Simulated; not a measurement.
Data sheet: Nb₂O₅ (DFT)

Nb2O5:
```
Nb2O5
1.0
    6.39724     2.44653     0.00000
   -6.39724     2.44653     0.00000
   -1.40195     0.00000     5.39929
Nb O
4 10
Cartesian
 -2.14406   1.18546   1.34453
  0.74211   3.70760   4.05475
  1.44308   1.18546   1.35511
 -2.84504   3.70760   4.04418
 -3.94784   2.10407   0.69109
  2.54589   2.78899   4.70819
  3.24686   2.10407   2.00855
 -4.64881   2.78899   3.39074
 -1.05146   4.37577   4.04947
 -0.35049   0.51730   1.34982
  0.04139   2.17888   5.25512
 -1.44334   2.71418   0.14417
 -2.14432   2.17888   2.84381
  0.74237   2.71418   2.55548
```

Space group C2/c (No. 15); conventional cell a = 12.794 Å, b = 4.893 Å, c = 5.578 Å, α = γ = 90.00°, β = 104.56°.

Method: the unnamed program at the r²SCAN level (PAW). Structure relaxed to zero pressure with the same functional. Other levels are named where they apply.

### Cell and energy

* **Volume per atom**: 12.07 Å³
* **Density**: 5.22 g/cm³
* **Formation energy from the elements (no fitted shifts)**: -2.86 eV/atom

### Electronic structure

Band gap: 3.05 eV (indirect)
Valence-band maximum: off the standard path, at k = (-0.104, 0.104, 0.052) in fractions of the reciprocal vectors
Conduction-band minimum: off the standard path, at k = (0.380, -0.380, -0.365) in fractions of the reciprocal vectors
Smallest direct gap on the standard path: 3.21 eV
Electron effective mass: 0.60, 2.4, 3.0 mₑ (principal values)
Hole effective mass: 1.9, 4.4, 5.1 mₑ (principal values)

### Mechanics

* **Bulk modulus (Birch–Murnaghan fit)**: 1110 kbar
* **Pressure derivative B′**: 3.4

### Charges

Bader charges: Nb +2.88, O -1.24 to -1.08 e

The first step of the workflow began from a Materials Project structure, measured or hypothetical; the Crystallography Open Database files this formula in space group No. 15, but the cells were not matched. Its standing as an ambient phase is unchecked. The cell was relaxed with r²SCAN under the symmetry of its start; whether a distortion lowers the energy is not shown. No spin polarisation was allowed. The references are the lowest solids computed at this level, not always the standard phases (solids in place of the gases). Scalar-relativistic: spin–orbit coupling is off unless named, which matters more the heavier the elements.

Potentials: the later of the program's two PAW sets.
